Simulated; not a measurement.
Ta₂Se:
```xyz
6
Lattice="3.3348 0.0000 0.0000 0.0000 3.3348 0.0000 0.0000 0.0000 9.6839" Properties=species:S:1:pos:R:3 pbc="T T T"
Ta     1.6674     0.0000     7.3212
Ta     0.0000     1.6674     2.3627
Ta     0.0000     1.6674     8.9413
Ta     1.6674     0.0000     0.7426
Se     0.0000     1.6674     6.1337
Se     1.6674     0.0000     3.5502
```

Relaxed with LDA.

**Question.** Decompose the optical modes at the zone centre into irreducible representations, and say which are infrared and Raman allowed.

**Answer.** Point group 4/mmm: Γ_opt = 3A1g + 2A2u + 3Eg + 2Eu. Infrared: A2u, Eu. Raman: A1g, Eg.

**Question.** Assign frequencies (DFPT, plane-wave PAW LDA).

**Answer.** Eg 51, Eu 91, A1g 102, Eg 163, A2u 170, Eu 173, A2u 187, A1g 188, Eg 190, A1g 218 cm⁻¹.

Space group P4/nmm. The workflow started from a Materials Project entry (that database holds measured and hypothetical structures alike); the Crystallography Open Database files this formula in space group No. 129, but the cells were not matched. Whether it is the stable phase at ambient conditions was not checked. The cell was relaxed with LDA under the symmetry of its start; whether a distortion lowers the energy is not shown. No spin polarisation was allowed. A crystal of weakly bound layers computed without a dispersion correction: the cell and the soft elastic constants depend strongly on that. As this level gives no gap, phonon frequencies hold no LO–TO term and depend on the k-mesh and smearing (Fermi–Dirac, 0.1 eV here). Scalar-relativistic: spin–orbit coupling is off unless named, which matters more the heavier the elements.

Potentials: the later of the program's two PAW sets.
